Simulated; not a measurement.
The relaxed structure here is a generated cell of Fe: the first start was made by placing the elements on the sites of a structure type, and the end was not matched to a known phase here, so it may be hypothetical. Known forms of Fe include space group No. 229.

One stationary structure of Fe. Space group P6/mmm (No. 191). These are r2SCAN (plane waves to 500 eV, PAW, scalar-relativistic) values and carry that method's errors.

```xyz
3
Lattice="4.8752 0.0000 0.0000 -2.4376 4.2220 0.0000 0.0000 0.0000 2.3756" Properties=species:S:1:pos:R:3 pbc="T T T"
Fe     2.4376     0.0000     1.1878
Fe     1.2188     2.1110     1.1878
Fe    -1.2188     2.1110     1.1878
```

Volume per atom: 16.30 Å³
Band gap: no gap (metallic)
Density of states at the Fermi level: about 0.63 states/eV/atom (0.05 eV Fermi–Dirac broadening, 11×11×19 k-mesh)
Magnetic moment: net 2.92 μB/atom, ferromagnetic
Shortest distances: Fe–Fe 2.38 Å
k-mesh: 11×11×19

Spin state reached: ferromagnetic (net 2.92 μB/atom), from parallel starting moments; other spin orders were not run from this start. r2SCAN tends to overstate moments in metals.

The run could not lose the symmetry of its start: the end is stationary, and may be a saddle point rather than a minimum.
